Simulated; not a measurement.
Mg:
```cif
data_Mg3
_chemical_formula_sum 'Mg3'
_space_group_name_H-M_alt 'P6/mmm'
_space_group_IT_number 191
_space_group_name_Hall '-P 6 2'
_cell_length_a 5.06835
_cell_length_b 5.06835
_cell_length_c 3.07263
_cell_angle_alpha 90.000
_cell_angle_beta 90.000
_cell_angle_gamma 120.000
loop_
_atom_site_label
_atom_site_type_symbol
_atom_site_symmetry_multiplicity
_atom_site_Wyckoff_symbol
_atom_site_fract_x
_atom_site_fract_y
_atom_site_fract_z
_atom_site_occupancy
Mg1 Mg 1 a 0.00000 0.00000 0.00000 1
Mg2 Mg 2 d 0.33333 0.66667 0.50000 1
```

Relaxed at zero pressure with PBEsol (plane waves, PAW).

### Question
The volume is raised by 9 % and shape and atoms relax at that volume. What pressure results, and how do the axes share the change?

### Answer
-2.6 GPa; a 2.9 %, b 2.9 %, c 3.0 %; the energy rises by 18 meV/atom.

### Question
Give the new structure.

### Answer

Space group P6/mmm (No. 191); a = b = 5.214 Å, c = 3.165 Å, α = β = 90.00°, γ = 120.00°

| atom | site | symmetry | x | y | z |
|---|---|---|---|---|---|
| Mg | 1a | 6/mmm | 0.0000 | 0.0000 | 0.0000 |
| Mg | 2d | -6m2 | 0.3333 | 0.6667 | 0.5000 |

The phase is kept; no other phase was compared at this pressure.

A made-up cell: these elements were put on the sites of a structure type; the Crystallography Open Database copy checked does not list it. It is not the phase usual at ambient conditions (space group No. 194). The cell was relaxed with PBEsol under the symmetry of its start. At this level the phase is dynamically unstable (imaginary phonons). Axis ratios of metals converge slowly with the k-mesh, so a and c are less sure than the volume.

Potentials: the earlier of the program's two PAW sets. The files were generated under PBE; for other functionals the program regenerates the frozen cores, and for LDA and PBEsol the local potential too.
